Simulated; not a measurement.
All cells below were computed with r2SCAN (plane-wave PAW, no spin polarisation, atoms fixed as given).

Task: Rank them by pressure, from most stretched to most compressed.
A.
Ag (500 eV, 13×13×13 mesh on the cell that ran, as a rule the primitive one, fermi-dirac 0.0629 eV)
```cif
data_structure
_symmetry_space_group_name_H-M 'Fm-3m'
_symmetry_Int_Tables_number 225
_cell_length_a 4.2796
_cell_length_b 4.2796
_cell_length_c 4.2796
_cell_angle_alpha 90.000
_cell_angle_beta 90.000
_cell_angle_gamma 90.000
_cell_volume 78.38
loop_
_atom_site_label
_atom_site_type_symbol
_atom_site_symmetry_multiplicity
_atom_site_Wyckoff_symbol
_atom_site_fract_x
_atom_site_fract_y
_atom_site_fract_z
_atom_site_occupancy
Ag1 Ag 4 a 0.00000 0.00000 0.00000 1
```
B.
Ge (500 eV, 8×8×8 mesh on the cell that ran, as a rule the primitive one, gaussian 0.1391 eV)
```
Ge
1.0
     0.00000    2.79432    2.79432
     2.79432    0.00000    2.79432
     2.79432    2.79432    0.00000
Ge
2
Direct
  0.00000 0.00000 0.00000
  0.25000 0.25000 0.25000
```
C.
YTe (500 eV, 10×10×10 mesh on the cell that ran, as a rule the primitive one, fermi-dirac 0.1 eV)
Space group Fm-3m (No. 225). a = 6.156 Å, b = 6.156 Å, c = 6.156 Å, α = 90.00°, β = 90.00°, γ = 90.00°
| atom | site | symmetry | x | y | z |
| --- | --- | --- | --- | --- | --- |
| Y | 4a | m-3m | 0.0000 | 0.0000 | 0.0000 |
| Te | 4b | m-3m | 0.5000 | 0.0000 | 0.0000 |

Result: A (-9.0 GPa), C (0.4 GPa), B (3.6 GPa).

Origins: YTe, a database entry at a rescaled volume; Ge, a database entry at a rescaled volume; Ag, a known structure type with other elements, at an estimated volume. Caveats for one or more cells: odd electron count without spin polarisation, so a magnetic state may lie lower.

Cost: 3 timed runs behind this needed 7.8 to 36 s of wall time each, on one thread of various Arm Neoverse and Intel Xeon processors. Launch command: `dft run input.yaml --threads 1 --pin off --max-ram 2560MiB --backend cpu --events-out ev --progress --plain --runs-dir out`. The hosts were shared with other jobs. The program was a development build.
